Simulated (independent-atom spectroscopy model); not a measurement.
# Electron backscattering and penetration of BiRhS

Material: BiRhS, density 9.485 g/cm³ (from a DFT-relaxed cell). Monte Carlo simulation with 6000 electron tracks, free-atom Dirac elastic cross sections and the Joy-Luo stopping power; no straggling, secondaries or channelling.

Beam tilt 0° from the normal.

```
beam (keV)  backscatter coefficient  mean exit energy / beam energy  depth holding 99 % of tracks (nm)  median deposition depth (nm)  radius holding 90 % of exits (nm)
         5                     0.40                            0.73                                130                            36                                 61
        10                     0.42                            0.75                                350                           100                                180
        30                     0.45                            0.76                               1900                           570                               1000
```

Run: 1.4 s of CPU time on 1 thread of Intel(R) Xeon(R) Processor @ 2.60GHz (shared host), peak memory 0.87 GiB.
